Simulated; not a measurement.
TePHO5: a ladder of calculations

Cell of run 1: a computed structure from the Materials Project (it need not be an observed phase).

Space group P-1 (No. 2); a = 5.4215, b = 5.4860, c = 7.8122 Å, α = 109.57°, β = 104.60°, γ = 96.35°.

```csv
site,Wyckoff,site symmetry,x,y,z
Te1,1h,-1,0.5000,0.5000,0.5000
Te2,1a,-1,0.0000,0.0000,0.0000
H,2i,1,0.9697,0.2994,0.3379
P,2i,1,0.5631,0.8704,0.2265
O7,2i,1,0.8868,0.6690,0.7177
O8,2i,1,0.6763,0.1708,0.3620
O9,2i,1,0.3488,0.3049,0.6601
O10,2i,1,0.6803,0.8087,0.0579
O11,2i,1,0.2619,0.8110,0.1501
```

One atom of each set is listed.

All runs are DFT with the program (plane waves and PAW, scalar-relativistic unless spin–orbit coupling is named, Γ-centred meshes, Fermi–Dirac smearing where given) in this cell.

Run 1: PBE, gradients read without the response of the cores, atoms as given; 420 eV, 4×4×3 k-points, smearing 0.02 eV.
Run 2: r2SCAN, gradients read without the response of the cores, atoms as given; 500 eV, 4×4×3 k-points, smearing 0.02 eV.
Run 3: PBE with spin–orbit coupling, gradients read without the response of the cores, atoms as given; 420 eV, 4×4×3 k-points, smearing 0.02 eV.

(1) What does each run give, and what moves the gradients most?

Answers

(1) 

| run | Te1 V_zz (η) | Te2 V_zz (η) | O7 V_zz (η) |
| --- | --- | --- | --- |
| 1 | 8.80 (0.33) | 10.29 (0.68) | -12.41 (0.27) |
| 2 | 8.86 (0.38) | 10.21 (0.76) | -12.76 (0.27) |
| 3 | 8.87 (0.33) | 10.34 (0.69) | -12.45 (0.26) |

V_zz in 10²¹ V/m²; 3 of the 9 sets of like atoms are followed. Against run 1, the gradient tensors on these sites move by at most 0.48 in run 2 (Te2), 0.13 in run 3 (Te2). Taken one at a time, the functional (r2SCAN with its higher cutoff) moves the tensors on these sites by up to 0.48 (largest principal value of the change, on Te2), spin–orbit coupling by 0.13 (Te2).

In run 2 the atoms aren't at the calculated equilibrium (largest force 0.62 eV/Å).

Run times: 3 timed runs behind this (inputs of 16 atoms) took 18 s to 2.5 min of wall time each, on one thread of Intel Xeon 6975P-C (Granite Rapids). Launch command: `dft run input.yaml --threads 1 --pin off --max-ram 3072MiB --backend cpu --events-out ev --progress --plain --runs-dir out`. The hosts were shared, so the times are rough. The program was a development build.
